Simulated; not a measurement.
An elastic tensor (GPa, Voigt order, standard axes) from plane-wave PAW PBEsol:

```
 154  22.3  48.5   0.0   0.0   0.0
22.3   154  48.5   0.0   0.0   0.0
48.5  48.5   126   0.0   0.0   0.0
 0.0   0.0   0.0  64.9   0.0   0.0
 0.0   0.0   0.0   0.0  64.9   0.0
 0.0   0.0   0.0   0.0   0.0  39.7
```

Which of these materials gives this?
A. SiO2, P4_12_12 (Si on 4a, O on 8b)
B. HfSiO4, I4_1/amd (Hf on 4a, Si on 4b, O on 16h)
C. SiO2, rutile
D. SiGe3, P-4m2 (Si on 1a, Ge on 2g, Ge on 1c)

D, SiGe3, P-4m2 (Si on 1a, Ge on 2g, Ge on 1c)

The start of the workflow was typed in or built on a structure type; neither database checked (COD, Materials Project) lists it. Its standing as an ambient phase is unchecked. Symmetry was held in the PBEsol relaxation; of distortions, only those at the zone centre were tested.

Potentials: the earlier of the program's two PAW sets. The files were generated under PBE; for other functionals the program regenerates the frozen cores, and for LDA and PBEsol the local potential too.
